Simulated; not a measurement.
# MoIr₂: relaxed-ion elastic tensor

Theory: DFT PBE, scalar-relativistic, plane waves, PAW. Plane waves to 420 eV; Γ-centred k mesh 8×8×8; Gaussian smearing of 0.10 eV. No spin polarisation.

Equilibrium structure at this level:
```yaml
crystal:
  lattice:
    - [4.17386, -2.42986, 0.00000]
    - [4.17386, 2.42986, 0.00000]
    - [0.00000, 0.00000, 4.37615]
  atoms:
    - { symbol: Mo, position: [0.82946, 0.17054, 0.75000] }
    - { symbol: Mo, position: [0.17054, 0.82946, 0.25000] }
    - { symbol: Ir, position: [0.49442, 0.16756, 0.25000] }
    - { symbol: Ir, position: [0.50558, 0.83244, 0.75000] }
    - { symbol: Ir, position: [0.83244, 0.50558, 0.25000] }
    - { symbol: Ir, position: [0.16756, 0.49442, 0.75000] }
```

The structure comes from a proposed guess, relaxed at this level; another structure or a mixture of phases may lie lower. In a metal, frequencies and elastic constants depend on the k mesh and the smearing, soft modes and shear constants most. Spin–orbit coupling is left out, which matters for heavy elements.

**Question.** Give the relaxed-ion elastic constants (GPa, Voigt order xx yy zz yz xz xy, on the Cartesian axes of the cell above).

**Answer.**
C11 = 588.5, C12 = 190.5, C13 = 177.1, C22 = 547.3, C23 = 207.3, C33 = 636.1, C44 = 187.4, C55 = 180.3, C66 = 181.5 GPa; the others vanish.

**Question.** Is the crystal stable against homogeneous strain?

**Answer.** Yes: the least eigenvalue of the tensor is 180.3 GPa.

**Question.** And the moduli of a polycrystal (Hill averages)?

**Answer.** B = 324 GPa, G = 189 GPa, E = 475 GPa, ν = 0.26.

Cost: the PBE elastic-constant run behind this (6 atoms in its input) needed 21 min (wall time) on one thread of Intel Xeon Platinum 8488C (Sapphire Rapids), with a peak memory of 1 GiB. Command: `dft run input.yaml --threads 1 --pin off --max-ram 2560MiB --backend cpu --events-out ev --progress --plain --runs-dir out`. The host was shared, and the program was a development build.
